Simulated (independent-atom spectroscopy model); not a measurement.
## Sm₂Ga₂Co₁₅: microprobe k-ratios

Material: Sm₂Ga₂Co₁₅, density 8.751 g/cm³ (from a DFT-relaxed cell). Simulated microprobe data: single-scattering Monte Carlo (8000 tracks, Dirac elastic cross sections, Joy-Luo stopping), k-ratios against notional pure-element standards, absorption on the way out, no fluorescence or Coster-Kronig feeding. H to Be give no line.

Input settings:

```yaml
task: "epma"
elements: ["Sm", "Ga", "Co"]
counts: [2, 2, 15]
density: 8.751   # g/cm^3
beam_energy: 20.0   # keV
take_off_angle: 52.5   # deg
```

Beam 20 keV at normal incidence, take-off angle 52.5°.

```
 line  mass share (%)  k-ratio  k / mass fraction  escaping fraction  mean depth (nm)
Sm Lα            22.7    0.206               0.91               0.96              270
Ga Kα            10.5    0.101               0.96               0.95              230
Co Kα            66.8    0.676               1.01               0.96              260
```

Run: 0.64 s of CPU time on 1 thread of Intel(R) Xeon(R) Processor @ 2.60GHz (shared host), peak memory 0.87 GiB. The time includes the standards where they had not yet been cached.
